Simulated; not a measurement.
RbAu (CsCl type, space group No. 221) at seven volumes, the unnamed program at the r²SCAN level (PAW), scaled uniformly. One row is withheld.

```
V (Å³/atom)  P (GPa)
-----------  -------
31.272          1.90
32.303             ?
33.334          0.52
34.365          0.00
35.396         -0.44
36.427         -0.81
37.458         -1.11
```

Problem. Fit the shown pressures and predict the withheld one.

Solution. P = (3/2)B₀(x^(7/2) − x^(5/2))[1 + (3/4)(B′ − 4)(x − 1)] with x = (V₀/V)^(2/3). Least squares on the six rows gives V₀ = 34.359 Å³/atom, B₀ = 16.0 GPa, B′ = 4.98. At V = 32.303, x = 1.0420 and P = 1.15 GPa. The run itself gave 1.15 GPa.

Space group Pm-3m (CsCl type). The workflow started from a Materials Project entry (that database holds measured and hypothetical structures alike); the Crystallography Open Database files this formula in space group No. 221, but the cells were not matched. Its standing as an ambient phase is unchecked. Symmetry was held in the r²SCAN relaxation; whether a distortion lowers the energy is not shown. Spin–orbit coupling is left out wherever it is not named.

Potentials: the later of the program's two PAW sets.
